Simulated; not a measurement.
MnPd (L1₀ or tetragonal B2, P4/mmm) at seven volumes, plane-wave PAW PBE, shape and atoms relaxed at each. One row is withheld.

```csv
V (Å³/atom),P (GPa)
13.299,16.50
13.737,?
14.175,4.55
14.614,0.00
15.052,-3.77
15.491,-6.93
15.929,-9.57
```

Problem. Fit the shown pressures and predict the withheld one.

Solution. P = (3/2)B₀(x^(7/2) − x^(5/2))[1 + (3/4)(B′ − 4)(x − 1)] with x = (V₀/V)^(2/3). Least squares on the six rows gives V₀ = 14.615 Å³/atom, B₀ = 138 GPa, B′ = 5.03. At V = 13.737, x = 1.0422 and P = 9.99 GPa. The run itself gave 9.99 GPa.

The workflow started from an entry of the Crystallography Open Database (COD), which files this formula under 2 space groups. Whether it is the stable phase at ambient conditions was not checked. Symmetry was held in the PBE relaxation, as lowered by the spin order; whether a distortion lowers the energy is not shown. Magnetic state: antiferromagnetic, chosen from 5 collinear starts compared on coarse meshes (ties went to the first, and starts can fall back to one state), not a proven ground state.

Potentials: the later of the program's two PAW sets.
